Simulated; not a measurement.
# antiCdI2-structured Cm₂Te

Computed with an electronic-structure code (plane waves, PAW, 420 eV cutoff): PBEsol, scalar-relativistic, collinear spin, Γ-centred 10×10×6 mesh, 0.05 eV Gaussian smearing. The datasets are the program's generated set soft_2.

```
Cm Te
1.0
     3.92429    0.00000    0.00000
    -1.96215    3.39854    0.00000
     0.00000    0.00000    6.94840
Cm Te
2 1
Direct
  0.33333 0.66667 0.30421
  0.66667 0.33333 0.69579
  0.00000 0.00000 0.00000
```

The cell came from substitution into a structure type; whether the compound takes it is for experiment to say.

Magnetic state: ferromagnetic, site spin moments Cm 6.94 μB.

Path: Γ–M–K–Γ–A–L–H–A | L–M | H–K, with Γ = (0.000, 0.000, 0.000), M = (0.500, 0.000, 0.000), K = (0.333, 0.333, 0.000), A = (0.000, 0.000, 0.500), L = (0.500, 0.000, 0.500), H = (0.333, 0.333, 0.500) in reciprocal vectors of the calculation's cell.

Bands as a text map, energy in eV from the Fermi level (dashes), each leg drawn with the same width, + spin up, o spin down, # both:
```
  4.86 |++    oo###  oo +o#  ++ o   o  o o+++++o   o ooo o++++##+ o ++   oo
  4.57 |  #o##+#  +#o  #+ o#+  + # ooo#+o    +++++ +++ o#o   +++o+# ++     
  4.29 |  o++ ooo#oo+   o  o    +o#oo#ooo++##  ++++ # oo#o###+   oo+  +    
  4.00 | o  oo o    o###o#  o  oo  oo++ + #  #ooo  +o##o o   o#o#oo    +o##
  3.71 |oo + +o+#+       +#  oo  +#+ ooo +    +++#oo oo+o      #+++o+###+  
  3.43 |   ##o++ o+  ++ o #+     oo###o# #      oo## #o###       ++#oo   ++
  3.14 |o #  +  +  ++  # oo# ooooo++++# #  +++ o   oo  o++++++#+      o    
  2.86 | o+ooo##o###oo  +  o# oo#+ + ++##o+  o#+    #++++   oo  ###    oo  
  2.57 |o#o + + +  o###+#+  #o++  +  +o o ooo   +++++o##  oo  oo+  +  +++##
  2.29 |#oo ++         o  +oo#ooo#   o++ #   o   +++ ++ #    o     +++     
  2.00 |o  ## ooo+     ++  + oo + ####++  ooo   +  +++++##ooo  +  o  ++    
  1.71 |+#+  o   o#+++   ##+#++#o#ooo o#+  o   +       o oo   +ooo     +   
  1.43 | +##++++++ #o +oo  #+  ++    oo+##o o##ooo o#oooo  oo#o +++     +++
  1.14 |###ooooooooo##oo+ooo###oo     #o#o###ooooooooo#+  ###oo#ooooooooooo
  0.86 |###oooooooooooo#ooo###########ooo#ooo#ooooooo#oo##ooo##oooooooooooo
  0.57 |ooo#ooooooooooooooooooooooooo#oooo#o#ooooooooooo#oo##oooooooooooooo
  0.29 |#ooo#####ooooooooo#oo###oooooo#oooo#oo  oo oooo#oo#ooooo### ooooooo
  0.00 |o#ooo----++--oo--#oo#ooo##+----+--+++--ooooooo#---++ooo+---oooooooo
 -0.29 |  +        +o  o+         o### o##ooo##+++ +#+  ##oo+++            
 -0.57 |   +     +##++++#  +          oo++####++ ++++#oo  ### +++  ++++++++
 -0.86 |    ++++#o   ++  #+          o++oo      ++++  ++o    ooo ++++++++++
 -1.14 |+++ oooo   ++  +  o +++++  oo          +      +  o      ooo        
 -1.43 |o# #      +     +  #+oooo####+++     ++     ++ ++#                 
 -1.71 | ooo+    +       ++oo    o   ##o+++++          ## +++++            
 -2.00 |  ++##+++        +#+    o   +++ oo  +         + ++   ++++++        
 -2.29 |o     ###            ooo  ++  o   ooo+        o+  oooooo###        
 -2.57 | o       #+ +++++o  o    +     +     o++     ++o               ++++
 -2.86 |++#+++++++#++++++++#+++++++++++ ++++++#++++++# ++++++++++++++++++++
        Γ      M      K      Γ      A      L      H      AL       MH      K
```

(1) By these bands, is it a metal or an insulator, and if it has a gap, where are the band edges on this path?

Answer:

(1) A metal: bands cross the Fermi level.

It ran for 38 s on 4 threads of Arm Neoverse V2, with other jobs on the host, peak memory 1.3 GiB.

Without a U the 5f levels of Cm lie too near the Fermi level, so their share of the states there, and what hangs on it, is overstated. These numbers lack spin–orbit coupling. The run wasn't fully tested for a lower electronic state. The program found that the saved state from which it went on wasn't the lowest. Site moments are of spin, integrated over atomic spheres. Only parallel moments were tried, so the real magnetic order may be another.
